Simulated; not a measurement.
The cell whose phonons are given is a generated cell of Si2W: the first start was made by placing the elements on the sites of a structure type, and the end was not matched to a known phase here, so it may be hypothetical. Known forms of Si2W include space group No. 139.

Phonons of a relaxed structure of Si2W by density-functional perturbation theory (low response-accuracy setting, no LO–TO term) at Γ and zone-boundary points with q components 0 or ½ of the primitive reciprocal vectors. Method: PBE (plane waves to 420 eV, PAW, scalar-relativistic). Γ-centred k-mesh 8×8×18, Fermi–Dirac smearing 0.05 eV. The values are rounded to 5 cm⁻¹; in metals and narrow-gap cells they move by 10 % and more with mesh and smearing.

```
CELL_PARAMETERS angstrom
      6.54895     0.00000     0.00000
      0.00000     6.54895     0.00000
      0.00000     0.00000     2.72974
ATOMIC_POSITIONS crystal
  W  0.50000 0.50000 0.50000
  W  0.00000 0.00000 0.00000
  Si 0.77070 0.77070 0.50000
  Si 0.27070 0.72930 0.00000
  Si 0.72930 0.27070 0.00000
  Si 0.22930 0.22930 0.50000
```

Space group P4₂/mnm (No. 136).

Question: Is this structure dynamically stable at those wavevectors?

Answer: It is dynamically unstable: imaginary modes at Γ (65i cm⁻¹), X (½, 0, 0) (60i cm⁻¹), M (½, ½, 0) (40i cm⁻¹), Z (0, 0, ½) (165i cm⁻¹).

Question: Give the phonon wavenumbers.

Answer: 
| q | wavenumbers (cm⁻¹; i marks imaginary) |
|---|---|
| Γ | 65i, 0 (×3), 95, 100, 145 (×3), 155, 165 (×2), 180 (×2), 395, 415 (×2), 445 |
| X (½, 0, 0) | 60i (×2), 100 (×2), 105 (×2), 135 (×4), 150 (×2), 160 (×2), 395 (×2), 440 (×2) |
| M (½, ½, 0) | 40i (×2), 25 (×2), 105 (×2), 135 (×2), 145 (×2), 150 (×2), 195 (×2), 415 (×2), 430 (×2) |
| Z (0, 0, ½) | 165i (×2), 20i (×2), 95 (×2), 120 (×2), 170 (×2), 195 (×2), 260 (×2), 370 (×2), 380 (×2) |

Question: The atoms are displaced along the most unstable mode at Z (0, 0, ½) (one member of a degenerate set) (largest move 0.15 Å) and cell and atoms are relaxed. What results?

Answer: The pattern moves W by 1.00, Si by 0.51 (largest amplitude of each element, relative to the largest of all) and lowers the symmetry to Cmm2 (No. 35) in a cell of 12 atoms. On relaxation it does not go back: it reaches P4/nmm (No. 129), 0.11 eV/atom below the parent; volume -6.0 %.

Si₂W is taken in the tetragonal space group P4/nmm, origin choice 1 (No. 129), Pearson symbol tP12. Cell: a = b = 6.216 Å, c = 5.700 Å, α = β = γ = 90.00°. W1 on 2c is coordinated by 4 Si at 2.428 Å and 4 Si at 2.999 Å and 1 W at 2.611 Å and 1 W at 3.089 Å. W2 on 2c sees 4 Si at 2.460 Å and 4 Si at 2.720 Å and 1 W at 2.611 Å and 1 W at 3.089 Å. Si on 8j is surrounded by 2 W at 2.428–2.460 Å and 1 W at 2.720 Å and 1 W at 2.999 Å and 1 Si at 2.546 Å. (Neighbours: up to the widest gap in distance over summed covalent radii, below 1.35, at either atom; cation-cation and far metal-metal contacts left out.)

Question: The atoms are displaced along the most unstable mode at Γ (largest move 0.15 Å) and cell and atoms are relaxed. What results?

Answer: The pattern moves W by 0.51, Si by 1.00 (largest amplitude of each element, relative to the largest of all) and lowers the symmetry to P-42₁m (No. 113) in a cell of 6 atoms. On relaxation it does not go back: it reaches P4/nmm (No. 129), 0.10 eV/atom below the parent; volume -7.6 %.

Space group P4/nmm, origin choice 1 (No. 129); a = b = 6.276 Å, c = 2.747 Å, α = β = γ = 90.00°

```tsv
atom	site	symmetry	x	y	z
W	2c	4mm	0.0000	0.5000	0.3783
Si	4d	..2/m	0.2500	0.2500	0.0000
```

No spin polarisation in the result.
